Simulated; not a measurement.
Pd (diamond, space group No. 227) at seven volumes, PBEsol (plane waves, PAW), scaled uniformly. One row is withheld.

```
V (Å³/atom)  P (GPa)
-----------  -------
20.888         10.27
21.577          6.19
22.265          2.80
22.954          0.00
23.642             ?
24.331         -4.15
25.020         -5.69
```

Question: Fit the shown pressures and predict the withheld one.

Answer: P = (3/2)B₀(x^(7/2) − x^(5/2))[1 + (3/4)(B′ − 4)(x − 1)] with x = (V₀/V)^(2/3). Least squares on the six rows gives V₀ = 22.958 Å³/atom, B₀ = 83.9 GPa, B′ = 5.50. At V = 23.642, x = 0.9806 and P = -2.27 GPa. The run itself gave -2.29 GPa.

Space group Fd-3m (diamond). The start of the workflow was typed in or built on a structure type; neither database checked (COD, Materials Project) lists it. It is not the phase usual at ambient conditions (space group No. 225). The PBEsol relaxation kept the symmetry of its start. At this level the phase is mechanically unstable. No spin polarisation was allowed.

Potentials: the earlier of the program's two PAW sets. The files were generated under PBE; for other functionals the program regenerates the frozen cores, and for LDA and PBEsol the local potential too.
